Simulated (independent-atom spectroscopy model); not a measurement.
**X-ray reflectivity of Nb / Rh / GaN / MoS₂ / Si**

Simulated: specular X-ray reflectivity by Parratt recursion with Névot-Croce roughness and Henke factors; no beam divergence or background; θ is the grazing angle of incidence, not 2θ. Photon energy 10000 eV; layers from the top.

```tsv
layer	density (g/cm³)	thickness (nm)	roughness of its top (nm)
Nb	8.29	24.3	0.76
Rh	12.4	55.6	0.36
GaN	5.87	18	0.33
MoS₂	4.82	6.47	0.36
Si	2.33	substrate	0.79
```

```csv
θ (°),log₁₀ R
0.06,-0.01
0.07,-0.01
0.08,-0.01
0.09,-0.01
0.1,-0.01
0.11,-0.01
0.12,-0.02
0.13,-0.02
0.14,-0.02
0.15,-0.02
0.16,-0.02
0.17,-0.02
0.18,-0.03
0.19,-0.03
0.2,-0.03
0.21,-0.03
0.22,-0.04
0.23,-0.04
0.24,-0.04
0.25,-0.05
0.26,-0.06
0.27,-0.06
0.28,-0.07
0.29,-0.09
0.3,-0.11
0.31,-0.16
0.32,-0.28
0.33,-0.83
0.34,-0.95
0.35,-0.38
0.36,-0.33
0.37,-0.47
0.38,-0.97
0.39,-1.96
0.4,-1.28
0.41,-1.04
0.42,-0.95
0.43,-1.07
0.44,-1.07
0.45,-1.34
0.46,-1.75
0.47,-1.83
0.48,-3.21
0.49,-2.17
0.5,-2.16
0.51,-2.07
0.52,-1.56
0.53,-1.62
0.54,-1.90
0.55,-1.77
0.56,-1.76
0.57,-2.07
0.58,-2.82
0.59,-2.67
0.6,-2.72
0.61,-3.92
0.62,-2.31
0.63,-2.16
0.64,-2.66
0.65,-2.37
```

The reflectivity stays below one half from 0.33° on. Away from its ends the grid shows 7 minima deeper than 0.02 in log₁₀ R, and log₁₀ R is -2.4 at 0.65°. Above the critical angle this step would barely resolve the fastest fringes.
